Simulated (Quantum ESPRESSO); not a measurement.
```
CELL_PARAMETERS angstrom
      3.27429     1.89041     2.07616
     -3.27429     1.89041     2.07616
      0.00000    -3.78082     2.07616
ATOMIC_POSITIONS crystal
  La 0.50000 0.50000 0.50000
  Al 0.00000 0.00000 0.00000
  H  0.93968 0.29421 0.29421
  H  0.06032 0.70579 0.70579
  H  0.29421 0.93968 0.29421
  H  0.70579 0.06032 0.70579
  H  0.29421 0.29421 0.93968
  H  0.70579 0.70579 0.06032
```
The cell was made here from a computed Materials Project entry: strained by -1 % along the unique axis and by +0.5 % across it, atoms relaxed (PBE without dispersion, pw.x of a modified build of Quantum ESPRESSO, symmetry kept). The parent is LaAlH6 in R-3m; whether this form has been observed was not checked. Stability against distortions was not tested. The run has no spin polarisation.

A lattice sum over point charges, one formal value an element (La +3, Al +3, H -1), with no Sternheimer factor, costs far less than a self-consistent run. Taken along the main axis of each site's self-consistent tensor, it gives:

```
site                        V along that axis, point charges (a.u.)
--------------------------  ---------------------------------------
La (atom 1)                                                   0.018
Al (atom 2)                                                   0.000
H (atoms 3, 4, 5, 6, 7, 8)                                    0.140
```

How do the values of the PAW reconstruction of the field gradient on a scalar-relativistic PBE ground state (Quantum ESPRESSO, JTH datasets) compare?


```
site  Vzz, PAW (a.u.)  PAW over point charges
----  ---------------  ----------------------
La             -0.214                     -12
Al             -0.214                       –
H               0.066                     0.5
```
Along that axis the sign differs on La.  Cores are frozen. Against all-electron runs on small test molecules, this scheme's |Vzz| missed by −7 % on Al, −3 to +1 % on H. La had no test against all-electron runs. Spin–orbit coupling is left out, a limit on La.
